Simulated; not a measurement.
BaCuTeF in space group P4/nmm (No. 129; Ba on 2c, Cu on 2a, Te on 2c, F on 2b) at seven volumes, plane-wave PAW r²SCAN, shape and atoms relaxed at each. One row is withheld.

```json
[
 {"V (Å³/atom)": "20.950", "P (GPa)": "?", "gap on the k-mesh (eV)": "?"},
 {"V (Å³/atom)": "21.640", "P (GPa)": "3.56", "gap on the k-mesh (eV)": "1.11"},
 {"V (Å³/atom)": "22.331", "P (GPa)": "1.64", "gap on the k-mesh (eV)": "1.18"},
 {"V (Å³/atom)": "23.022", "P (GPa)": "0.00", "gap on the k-mesh (eV)": "1.23"},
 {"V (Å³/atom)": "23.712", "P (GPa)": "-1.40", "gap on the k-mesh (eV)": "1.27"},
 {"V (Å³/atom)": "24.403", "P (GPa)": "-2.59", "gap on the k-mesh (eV)": "1.30"},
 {"V (Å³/atom)": "25.094", "P (GPa)": "-3.60", "gap on the k-mesh (eV)": "1.33"}
]
```

Task: Fit the shown pressures and predict the withheld one.

Result: Third-order Birch–Murnaghan: P = (3/2)B₀(x^(7/2) − x^(5/2))[1 + (3/4)(B′ − 4)(x − 1)] with x = (V₀/V)^(2/3). Least squares on the six rows gives V₀ = 23.021 Å³/atom, B₀ = 50.34 GPa, B′ = 4.33. At V = 20.950, x = 1.0649 and P = 5.82 GPa. The run itself gave 5.82 GPa.

Task: Do the same for the gap.

Result: A parabola in y = ln(V/V₀) gives E_g = 1.23 + (1.6)y + (-5)y² eV; at y = -0.0943 that is 1.04 eV. The run gave 1.03 eV.

The first step of the workflow began from a Materials Project structure, measured or hypothetical; the Crystallography Open Database copy checked does not list it. Its standing as an ambient phase is unchecked. The cell was relaxed with r²SCAN under the symmetry of its start; phonons show weakly imaginary modes. The run is not spin-polarised. No Hubbard U is applied. Scalar-relativistic: spin–orbit coupling is off unless named, which matters more the heavier the elements.

Potentials: the earlier of the program's two PAW sets. The files were generated under PBE; for other functionals the program regenerates the frozen cores, and for LDA and PBEsol the local potential too.
